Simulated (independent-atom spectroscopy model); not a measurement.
**X-ray reflectivity of GaP / SiO₂**

Simulated: specular X-ray reflectivity by Parratt recursion with Névot-Croce roughness and Henke factors; no beam divergence or background; θ is the grazing angle of incidence, not 2θ. Photon energy 10000 eV; layers from the top.

```tsv
layer	density (g/cm³)	thickness (nm)	roughness of its top (nm)
GaP	3.64	10.9	0.28
SiO₂	2.2	substrate	0.59
```

| θ (°) | log₁₀ R |
| --- | --- |
| 0.1 | -0.01 |
| 0.15 | -0.02 |
| 0.2 | -0.38 |
| 0.25 | -0.86 |
| 0.3 | -1.44 |
| 0.35 | -2.12 |
| 0.4 | -2.53 |
| 0.45 | -2.48 |
| 0.5 | -2.50 |
| 0.55 | -2.67 |
| 0.6 | -2.98 |
| 0.65 | -3.36 |
| 0.7 | -3.56 |
| 0.75 | -3.50 |
| 0.8 | -3.46 |
| 0.85 | -3.54 |
| 0.9 | -3.74 |
| 0.95 | -4.01 |
| 1 | -4.22 |
| 1.05 | -4.21 |
| 1.1 | -4.15 |
| 1.15 | -4.18 |
| 1.2 | -4.30 |
| 1.25 | -4.50 |
| 1.3 | -4.69 |
| 1.35 | -4.75 |
| 1.4 | -4.72 |
| 1.45 | -4.72 |
| 1.5 | -4.79 |
| 1.55 | -4.92 |
| 1.6 | -5.08 |
| 1.65 | -5.18 |
| 1.7 | -5.20 |
| 1.75 | -5.20 |
| 1.8 | -5.24 |
| 1.85 | -5.33 |
| 1.9 | -5.45 |
| 1.95 | -5.55 |
| 2 | -5.61 |
| 2.05 | -5.63 |
| 2.1 | -5.66 |
| 2.15 | -5.73 |
| 2.2 | -5.82 |
| 2.25 | -5.91 |
| 2.3 | -5.98 |
| 2.35 | -6.02 |
| 2.4 | -6.06 |
| 2.45 | -6.11 |
| 2.5 | -6.18 |
| 2.55 | -6.26 |

The reflectivity stays below one half from 0.2° on. Away from its ends the grid shows 4 minima deeper than 0.02 in log₁₀ R, and log₁₀ R is -6.3 at 2.55°.
